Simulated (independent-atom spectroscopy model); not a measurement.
# Ion backscattering of Pr₃OsI₃

Material: Pr₃OsI₃, density 6.406 g/cm³ (from a DFT-relaxed cell). Simulated ion backscattering from a thin film (Rutherford cross sections with L'Ecuyer screening, mean atomic weights, no energy loss or resonances); ideal resolution, and atoms about as light as the ion give no peak.

Conditions: 0.2 MeV ¹H ions, scattering angle 165°.

```
energy (keV)  assignment  relative intensity  kinematic factor  cross section (b/sr)
       193.9           I                81.3            0.9693                  89.5
       194.5          Pr               100.0            0.9723                   110
       195.9          Os                54.0            0.9794                   178
```

Question: How do the shares of the listed intensity compare with the atomic fractions?

Answer: Pr: 42.5 % of the intensity, 42.9 % of the atoms; I: 34.6 % of the intensity, 42.9 % of the atoms; Os: 22.9 % of the intensity, 14.3 % of the atoms. The Rutherford cross section grows roughly as Z².
